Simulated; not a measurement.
According to LDA in a plane-wave PAW code, Tb in the hexagonal phase (P6_3/mmc; Tb on 4f, Tb on 2b) relaxes to a = 3.336 Å, c = 16.301 Å. Tb on 4f has 12 nearest neighbours from 3.33 Å (cuboctahedral); Tb on 2b has 12 nearest neighbours from 3.33 Å (anticuboctahedral).

Electronic character: metallic (no gap). The magnetic state found is ferromagnetic. The net moment is 5.95 μB per atom.

The workflow started from a Materials Project entry (that database holds measured and hypothetical structures alike). Its sites differ from those of the usual phase in this space group: another stacking or structure type. Symmetry was held in the LDA relaxation; its stability against distortions is not shown here. The final state is ferromagnetic, chosen from 4 collinear starts compared on coarse meshes (ties went to the first, and starts can fall back to one state), not a proven ground state. Caveat: open 4f shells can settle in a state that is not the lowest. No Hubbard U is applied. Axis ratios of metals converge slowly with the k-mesh, so a and c are less sure than the volume. Spin–orbit coupling is left out wherever it is not named.

Potentials: the later of the program's two PAW sets.
